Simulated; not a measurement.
**Calculated with an electronic-structure code: Sc$_{3}$SiSn, settings compared**

Input:

```yaml
crystal:
  lattice:
    - [4.703798, 0.0, 0.0]
    - [0.0, 4.703798, 0.0]
    - [0.0, 0.0, 4.703798]
  atoms:
    - { symbol: Sc, position: [0.0, 0.5, 0.5] }
    - { symbol: Sc, position: [0.5, 0.0, 0.5] }
    - { symbol: Sc, position: [0.5, 0.5, 0.0] }
    - { symbol: Sn, position: [0.0, 0.0, 0.0] }
    - { symbol: Si, position: [0.5, 0.5, 0.5] }
  symmetry: { tolerance: 0.0003 }
kpoints:
  mp_grid: { grid: [4, 4, 4], shift: [0, 0, 0] }
magnetization:
  spin_polarized: false
scf:
  occupations: { method: fermi_dirac }
hamiltonian:
  pseudopotentials: { kind: paw }
  xc: pbe
basis:
  ecutwfc: 420
output:
  forces: true
  stress: true
  eigenvalues: true
```

The command:

```bash
dft run input.yaml --threads 1 --pin off --max-ram 2560MiB --backend cpu --events-out ev --progress --plain --runs-dir out
```

Origin of the cell: a known structure type with other elements, at an estimated volume, so it need not be a known compound.

The smearing width isn't typed, so it takes its default of 0.1 eV.

Output of this run (shortened):

```
SCF iter   1: F=—  HF=-13068.874824 eV  Δρ=1.72e-3  dr2=4.05e-3
SCF iter   2: F=—  HF=-13068.874744 eV  Δρ=1.03e-3  dr2=1.58e-3
SCF iter   3: F=—  HF=-13068.874626 eV  Δρ=2.23e-4  dr2=7.97e-5
SCF iter   4: F=—  HF=-13068.874584 eV  Δρ=9.72e-5  dr2=1.45e-5
SCF iter   5: F=—  HF=-13068.874582 eV  Δρ=3.55e-5  dr2=2.17e-6
SCF iter   6: F=—  HF=-13068.874582 eV  Δρ=7.87e-6  dr2=1.09e-7
SCF iter   7: F=-13068.874582 eV  HF=-13068.874582 eV  Δρ=1.59e-6  dr2=4.00e-9
SCF 1 converged in 7 iterations: F = -13068.874582 eV  dr2 = 4.00e-9
SCF converged after 7 iterations
Free energy (F): -13068.874582 eV
Harris-Foulkes:  -13068.874582 eV  (|F-HF|=1.43e-9)
Internal energy: -13068.819350 eV  (E = F + TS)
E sigma→0 (E₀):  -13068.846966 eV
Entropy (-TS):   -0.055232 eV (-11.046 meV/atom)
Fermi energy:    10.859423 eV
--- Per-component energies (eV) ---
  E_band       = -505.922239
  E_kinetic    = 1027.173710
  E_local      = -3315.328789  (includes V_loc(G=0)·N_el)
  E_nonlocal   = 248.441891
  E_hartree    = 1392.826300
  E_xc         = -757.045407
  E_vxc        = -538.895527  (∫ρ·V_xc dr)
  E_paw        = -7520.296558  (= ΣΔE_a)
  E_vpaw       = -712.965058  (= ΣTr[D̂ρ^β])
  E_aug_tail   = 0.000039  (compensation charges beyond the density's cutoff)
  E_ewald      = -4144.590536
  E_smearing   = -0.055232  (= −TS)
  Σ components = -13068.874582   (vs F -13068.874582, Δ=0.00e0)
--- Forces (eV/Å), atoms counted from 1 ---
  atom   1  Sc     0.000000     0.000000    -0.000000
  atom   2  Sc     0.000000    -0.000000     0.000000
  atom   3  Sc     0.000000    -0.000000     0.000000
  atom   4  Sn    -0.000000     0.000000     0.000000
  atom   5  Si     0.000000    -0.000000     0.000000
  max |Σ_I F_I| component: 0.0 eV/Å
--- Stress (GPa, compression-positive) ---
       14.287145       0.000000      -0.000000
       -0.000000      14.287145       0.000000
        0.000000       0.000000      14.287145
  P = ⅓ Tr σ = 14.2871 GPa (142.871 kbar)
```

The same input was run again with these changes:

1. `scf.eigensolver.kind` default → davidson; `basis.precision` default → f64; `scf.mixing.preconditioner` default → local_kerker; typed moments: none
2. `basis.ecutrho_ratio` default → 9
3. `magnetization` { spin_polarized: false } → { spin_polarized: true } (starts: flip); `hamiltonian.hubbard` default → { sites: [{ species: Sc, l: d, u_eff: 5.0 }], double_counting: amf }; typed moments: none
4. `crystal.lattice` scaled; `scf.max_iter` default → 100

```csv
run,end,SCF iterations,P (GPa),max force component (eV/Å),gap on mesh (eV),moment (μB),ΔE(σ→0) (meV/atom)
base,converged,7,14.29,0.000,–,–,0
1,converged,6,14.29,0.000,–,–,0.00
2,converged,7,14.29,0.000,–,–,0.00
3,converged,12,13.68,0.000,–,0.00,–
4,converged,25,-1.52,0.000,–,–,–
```

Energies are compared only where functional, datasets, charge and starting cell are the same.

Not properties of the system: run 4 (a lattice typed in bohr).

Caveats of the base run: no moments, though an odd count or open d shells may carry them; the k mesh is coarse if the cell is a metal.

Run 3: spin is on but no moment was typed.

The base run ran for 1.3 s on 1 thread of Intel(R) Xeon(R) 6975P-C (Granite Rapids) (shared host), peak memory 0.43 GiB, from the program's own first density.
